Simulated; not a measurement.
Given:

BRu:
```
CELL_PARAMETERS angstrom
      2.67137     0.00000     0.00000
      0.00000     2.67137     0.00000
      0.00000     0.00000     2.67137
ATOMIC_POSITIONS crystal
  Ru 0.00000 0.00000 0.00000
  B  0.50000 0.50000 0.50000
```

This is the PBEsol-relaxed structure.

Question: All from PBEsol (plane waves, PAW), unless another level is named. Predict the Debye temperature from the elastic constants.

Answer: 570 K.

Question: Give the elastic constants (relaxed ions, GPa).

Answer: C11 = 687, C12 = 181, C44 = 77.5.

Space group Pm-3m (CsCl type). The cell is a constructed one: a structure type filled with these elements; neither database checked (COD, Materials Project) lists it. Its standing as an ambient phase is unchecked. The cell was relaxed with PBEsol under the symmetry of its start; of distortions, only those at the zone centre were tested. No spin polarisation was allowed. As this level gives no gap, shear constants depend on the k-mesh and smearing (Fermi–Dirac, 0.1 eV here).

Potentials: the earlier of the program's two PAW sets. The files were generated under PBE; for other functionals the program regenerates the frozen cores, and for LDA and PBEsol the local potential too.
